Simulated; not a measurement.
CdF$_{2}$ (fluorite, space group No. 225), a = 5.384 Å, b = 5.384 Å, c = 5.384 Å, α = 90.00°, β = 90.00°, γ = 90.00°; the cell used has 3 atoms.

Relaxed with PBEsol.

### Question
Decompose the optical modes at the zone centre into irreducible representations, and say which are infrared and Raman allowed.

### Answer
Point group m-3m: Γ_opt = T1u + T2g. Infrared: T1u. Raman: T2g.

### Question
Assign frequencies (DFPT, DFT-PBEsol with PAW potentials; without the LO–TO term).

### Answer
T1u 215, T2g 301 cm⁻¹.

Space group Fm-3m (fluorite). Symmetry was held in the PBEsol relaxation; of distortions, only those at the zone centre were tested.

Potentials: the later of the program's two PAW sets.
